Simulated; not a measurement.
**ThB (rocksalt structure)**

Computed with an electronic-structure code (plane waves, PAW, 420 eV cutoff): PBE, scalar-relativistic, no spin polarisation, 10×10×10 k-mesh, Gaussian smearing of 0.05 eV. The datasets are the program's generated set soft_2.

```
CELL_PARAMETERS angstrom
0.00000 2.74976 2.74976
2.74976 0.00000 2.74976
2.74976 2.74976 0.00000
ATOMIC_POSITIONS crystal
Th 0.50000 0.50000 0.50000
B 0.00000 0.00000 0.00000
```

The cell came from substitution into a structure type; whether the compound takes it is for experiment to say.

The cell above was scaled in volume, its shape and atoms being fixed by the lattice's symmetry. Energies are counted from the cell above.

```json
{"V (Å³/atom)": "19.65", "ΔE (meV/atom)": "20.9", "P (GPa)": "6.0"}
{"V (Å³/atom)": "19.96", "ΔE (meV/atom)": "10.8", "P (GPa)": "4.3"}
{"V (Å³/atom)": "20.38", "ΔE (meV/atom)": "2.5", "P (GPa)": "2.1"}
{"V (Å³/atom)": "20.79", "ΔE (meV/atom)": "0.0", "P (GPa)": "0.0"}
{"V (Å³/atom)": "21.21", "ΔE (meV/atom)": "2.5", "P (GPa)": "-1.8"}
{"V (Å³/atom)": "21.62", "ΔE (meV/atom)": "9.3", "P (GPa)": "-3.5"}
{"V (Å³/atom)": "22.25", "ΔE (meV/atom)": "27.7", "P (GPa)": "-5.9"}
{"V (Å³/atom)": "22.87", "ΔE (meV/atom)": "54.8", "P (GPa)": "-7.9"}
```

(1) What do the points give for the equilibrium volume, the bulk modulus and its pressure derivative (third-order Birch–Murnaghan)?

Answer:

(1) V0 = 20.80 Å³/atom, B0 = 97 GPa, B0′ = 3.1.

B0·V0 = 97.2 GPa × 20.80 Å³ = 12.61 eV/atom sets the scale: near the minimum ΔE ≈ ½ B0 V0 x², with x = V/V0 − 1, and a pressure of 1.0 GPa squeezes the volume by about 1 %. At the ends of the curve: x = −5.5 % predicts 19.3 meV/atom and the run gives 20.9; x = +10.0 % predicts 62.5 meV/atom and the run gives 54.8. Compression costs more and expansion less than the parabola says, since the crystal stiffens as it shrinks; B0′ measures that.

Spin–orbit coupling, which matters for such heavy elements, is left out. The cell is a metal with an odd number of electrons, and spin polarisation wasn't tried.

Timing: 8 of the runs behind this (PBE single point; inputs of 2 atoms) took 0.81 to 6.7 s of wall time each (median 0.99 s), on 2 threads of Intel Xeon Platinum 8375C (Ice Lake). Launch command: `dft run input.yaml --threads 2 --pin off --max-ram 3072MiB --backend cpu --events-out ev --progress --plain --runs-dir out`. The hosts were shared with other jobs. The program was a development build.
